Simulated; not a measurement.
Formation energies at 0 K from LDA (plane waves, PAW), against the elements in the same set-up, with no fitted corrections:

```json
[
 {"phase": "ScAl3, Cu3Au type", "ΔH_f (eV/atom)": "-0.501"},
 {"phase": "ScAl2, cubic Laves (MgCu2 type)", "ΔH_f (eV/atom)": "-0.506"},
 {"phase": "ScAl, CsCl type", "ΔH_f (eV/atom)": "-0.491"}
]
```

Task: Is ScAl, CsCl type stable against these phases and the elements?

Result: The lowest competing mixture is 0.75 ScAl2 + 0.25 Sc (fractions of atoms) at -0.379 eV/atom, so it lies 111 meV/atom below it and is stable within this set. The full set behind this holds at least three quarters of the ordered compounds of these elements in the selection from the Crystallography Open Database that was checked; others could change the result.

Standing as an ambient phase not checked: ScAl, CsCl type; ScAl2, cubic Laves (MgCu2 type). All cells were relaxed under the symmetry of their starts (and spin orders); stability against distortions was not tested throughout. Rows with no word on spin ran without spin polarisation.

Potentials: the later of the program's two PAW sets.

Formation energies count from the lowest solids of the elements computed at the same level, not from gases.
